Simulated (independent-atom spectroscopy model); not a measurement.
**X-ray reflectivity of Pd / ZrO₂ / Cr / InP**

Model calculation of the specular X-ray reflectivity by Parratt recursion with Névot-Croce roughness and Henke factors; no beam divergence or background; θ is the grazing angle of incidence, not 2θ. Photon energy 8047.8 eV; layers from the top.

| layer | density (g/cm³) | thickness (nm) | roughness of its top (nm) |
| --- | --- | --- | --- |
| Pd | 11.7 | 6.44 | 0.65 |
| ZrO₂ | 5.57 | 9.05 | 0.8 |
| Cr | 6.86 | 19.9 | 0.29 |
| InP | 4.81 | substrate | 0.37 |

(θ (°), log₁₀ R): (0.080, -0.01), (0.110, -0.02), (0.140, -0.03), (0.170, -0.03), (0.200, -0.04), (0.230, -0.05), (0.260, -0.06), (0.290, -0.07), (0.320, -0.09), (0.350, -0.14), (0.380, -0.32), (0.410, -0.30), (0.440, -0.39), (0.470, -0.42), (0.500, -0.56), (0.530, -0.77), (0.560, -0.88), (0.590, -1.04), (0.620, -1.30), (0.650, -1.41), (0.680, -1.47), (0.710, -1.75), (0.740, -2.14), (0.770, -2.29), (0.800, -2.55), (0.830, -3.35), (0.860, -2.81), (0.890, -2.51), (0.920, -2.61), (0.950, -2.69), (0.980, -2.54), (1.010, -2.53), (1.040, -2.77), (1.070, -2.96), (1.100, -2.79), (1.130, -2.74), (1.160, -2.91), (1.190, -3.06), (1.220, -2.98), (1.250, -3.00), (1.280, -3.29), (1.310, -3.84), (1.340, -3.89), (1.370, -3.83), (1.400, -4.27), (1.430, -4.38), (1.460, -3.85), (1.490, -3.79), (1.520, -4.15), (1.550, -4.61)

The reflectivity stays below one half from 0.44° on. Away from its ends the grid shows 7 minima deeper than 0.02 in log₁₀ R, and log₁₀ R is -4.6 at 1.55°.
